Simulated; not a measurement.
**Structure relaxation, FeNi**

The start is a generated trial cell of FeNi in the AFLOW prototype AB_cF8_225_a_b (B1, as in NaCl). A full variable-cell relaxation at zero pressure is run with PBEsol (plane waves to 420 eV, PAW, scalar-relativistic). The first steps use a coarse 12×12×12 k-mesh.

Input geometry:
```yaml
crystal:
  lattice:
    - [0.00000, 2.24032, 2.24032]
    - [2.24032, 0.00000, 2.24032]
    - [2.24032, 2.24032, 0.00000]
  atoms:
    - { symbol: Ni, position: [0.00000, 0.00000, 0.00000] }
    - { symbol: Fe, position: [0.50000, 0.50000, 0.50000] }
```
Spin-polarised start, with parallel moments on Ni, Fe.

Q: What pressure does the first self-consistent step give?

A: +22.9 GPa (positive: the cell is compressed).

Q: How does the volume change?

A: +12.6 %, from 11.24 to 12.66 Å³/atom.

Q: How do the shortest distances between atoms change?

A: The closest pairs of elements (up to four, under 3.6 Å), start → end: Fe–Ni 2.24 → 2.33 Å; Fe–Fe 3.17 → 3.30 Å; Ni–Ni 3.17 → 3.30 Å.

Q: What band gap does the relaxed structure have at this level?

A: Zero (metallic).

Q: What magnetic moments remain?

A: Net 1.84 μB/atom, ferromagnetic.

Q: Write out the relaxed structure.

A: 
```cif
data_Fe4Ni4
_chemical_formula_sum 'Ni4 Fe4'
_space_group_name_H-M_alt 'Fm-3m'
_space_group_IT_number 225
_space_group_name_Hall '-F 4 2 3'
_cell_length_a 4.66111
_cell_length_b 4.66111
_cell_length_c 4.66111
_cell_angle_alpha 90.000
_cell_angle_beta 90.000
_cell_angle_gamma 90.000
loop_
_atom_site_label
_atom_site_type_symbol
_atom_site_symmetry_multiplicity
_atom_site_Wyckoff_symbol
_atom_site_fract_x
_atom_site_fract_y
_atom_site_fract_z
_atom_site_occupancy
Ni1 Ni 4 a 0.00000 0.00000 0.00000 1
Fe1 Fe 4 b 0.50000 0.50000 0.50000 1
```
(The calculation used a cell of 2 atoms; values per cell refer to that cell.)

The space group stays Fm-3m (No. 225) (the run could not lower it); the end is rock salt type, with 2 atoms in the primitive magnetic cell. Final values are on a 17×17×17 k-mesh of the relaxed cell. Spin state reached: ferromagnetic (net 1.84 μB/atom), from parallel starting moments; other spin orders were not run from this start.

The run could not lower the symmetry of its start; a shaken copy of this end point relaxes with PBEsol to P4/mmm (No. 123), 0.73 eV/atom lower.

The relaxed structure here is a generated cell of FeNi: the first start was made by placing the elements on the sites of a structure type, and the end was not matched to a known phase here, so it may be hypothetical.
